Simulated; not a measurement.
Calculated with an electronic-structure code: NaGeBr, settings compared

The input file (plane waves):

```yaml
crystal:
  lattice:
    - [-2.36308, 3.867927, 4.024504]
    - [4.72616, 0.0, 0.0]
    - [2.36308, 3.867927, -4.024504]
  atoms:
    - { symbol: Na, position: [0.5913, 0.5913, 0.4087] }
    - { symbol: Na, position: [0.2201, 0.7201, 0.7799] }
    - { symbol: Ge, position: [0.64643, 0.32323, 0.99997] }
    - { symbol: Ge, position: [3.0e-05, 0.32323, 0.35357] }
    - { symbol: Br, position: [0.2028, 0.0, 0.2028] }
    - { symbol: Br, position: [0.7972, 0.0, 0.7972] }
  symmetry: { tolerance: 0.0003 }
kpoints:
  mp_grid: { grid: [5, 5, 5], shift: [0, 0, 0] }
magnetization:
  spin_polarized: false
scf:
  occupations: { method: cold, width: 0.0141 }
hamiltonian:
  pseudopotentials: { kind: paw }
  xc: pbe
basis:
  ecutwfc: 420
output:
  forces: true
  stress: true
  eigenvalues: true
```

Launch command:

```bash
dft run input.yaml --threads 1 --pin off --max-ram 2560MiB --backend cpu --events-out ev --progress --plain --runs-dir out
```

Origin of the cell: a known structure type with other elements, at an estimated volume, so it need not be a known compound.

Output of this run (shortened):

```
SCF iter   1: F=—  HF=-17129.866106 eV  Δρ=2.33e-3  dr2=1.39e-2
SCF iter   2: F=—  HF=-17129.860935 eV  S|Δr|=    0.00e0  Δρ=1.03e-3  dr2=2.90e-3  defer=41
SCF iter   3: F=—  HF=-17129.861076 eV  S|Δr|=    0.00e0  Δρ=5.96e-4  dr2=1.30e-3  defer=14
SCF iter   4: F=—  HF=-17129.860973 eV  S|Δr|=    0.00e0  Δρ=3.24e-4  dr2=5.26e-4  defer=14
SCF iter   5: F=—  HF=-17129.861005 eV  S|Δr|=    0.00e0  Δρ=1.85e-4  dr2=1.42e-4  defer=14
SCF iter   6: F=—  HF=-17129.861040 eV  S|Δr|=    0.00e0  Δρ=1.04e-4  dr2=4.05e-5  defer=14
SCF iter   7: F=—  HF=-17129.861047 eV  S|Δr|=    0.00e0  Δρ=4.11e-5  dr2=5.08e-6  defer=14
SCF iter   8: F=—  HF=-17129.861047 eV  S|Δr|=    0.00e0  Δρ=2.59e-5  dr2=1.95e-6  defer=14
SCF iter   9: F=—  HF=-17129.861047 eV  S|Δr|=    0.00e0  Δρ=1.66e-5  dr2=7.70e-7  defer=14
SCF iter  10: F=—  HF=-17129.861047 eV  S|Δr|=    0.00e0  Δρ=8.03e-6  dr2=1.85e-7  defer=14
SCF iter  11: F=-17129.861047 eV  HF=-17129.861047 eV  S|Δr|=    0.00e0  Δρ=3.61e-6  dr2=2.76e-8
SCF 1 converged in 11 iterations: F = -17129.861047 eV  dr2 = 2.76e-8
SCF converged after 11 iterations
Stability not checked: this state was not tested for a lower state beside it, because cold or Methfessel-Paxton smearing, or corrected tetrahedra, fill the levels in a way that the test cannot read (fill_not_monotonic; […]
Free energy (F): -17129.861047 eV
Harris-Foulkes:  -17129.861047 eV  (|F-HF|=5.98e-9)
Internal energy: -17129.860613 eV  (E = F + TS)
E sigma→0 (E₀):  -17129.860903 eV
Entropy (-TS):   -0.000434 eV (-0.072 meV/atom)
Fermi energy:    6.674681 eV
--- Per-component energies (eV) ---
  E_band       = -778.743268
  E_kinetic    = 730.824191
  E_local      = -8186.277690  (includes V_loc(G=0)·N_el)
  E_nonlocal   = 1200.755643
  E_hartree    = 3312.299108
  E_xc         = -757.867184
  E_vxc        = -436.077689  (∫ρ·V_xc dr)
  E_paw        = -9050.778453  (= ΣΔE_a)
  E_vpaw       = -712.564629  (= ΣTr[D̂ρ^β])
  E_aug_tail   = 0.000577  (compensation charges beyond the density's cutoff)
  E_ewald      = -4378.816805
  E_smearing   = -0.000434  (= −TS)
  Σ components = -17129.861047   (vs F -17129.861047, Δ=0.00e0)
--- Forces (eV/Å), atoms counted from 1 ---
  atom   1  Na     0.000000     0.000000    -0.012239
  atom   2  Na     0.000000     0.000000    -0.038406
  atom   3  Ge     0.000000     1.005835    -0.033806
  atom   4  Ge     0.000000    -1.005835    -0.033806
  atom   5  Br     0.000000     0.654035     0.059057
  atom   6  Br     0.000000    -0.654035     0.059057
  max |Σ_I F_I| component: 1.43e-4 eV/Å
--- Stress (GPa, compression-positive) ---
        7.875930       0.000000       0.000000
        0.000000      -1.120906       0.000000
        0.000000       0.000000       8.355572
  P = ⅓ Tr σ = 5.0369 GPa (50.369 kbar)
```

The same input was run again with these changes:

1. `basis.ecutrho_ratio` default → 9
2. `scf.lower_state_search` default → "off"; `kpoints.mp_grid.grid` [5, 5, 5] → [8, 8, 8]
3. `magnetization` { spin_polarized: false } → { spin_polarized: true, spin_orbit: true }; `hamiltonian.pseudopotentials` { kind: paw } → { kind: nc }; `scf.max_iter` default → 60; typed moments: none

| run | end | SCF iterations | P (GPa) | max force component (eV/Å) | moment (μB) | ΔE(σ→0) (meV/atom) |
| --- | --- | --- | --- | --- | --- | --- |
| base | converged | 11 | 5.04 | 1.006 | – | 0 |
| 1 | converged | 11 | 5.04 | 1.006 | – | 0.00 |
| 2 | converged | 8 | 5.01 | 0.975 | – | -0.72 |
| 3 | input refused | 0 | – | – | – | – |

Energies are compared only where functional, datasets, charge and starting cell are the same.

Caveats of the base run: the k mesh is coarse if the cell is a metal.

The base run took 16 s on 1 thread of Arm Neoverse V1, on a shared host, peak memory 0.4 GiB, from the program's own first density.
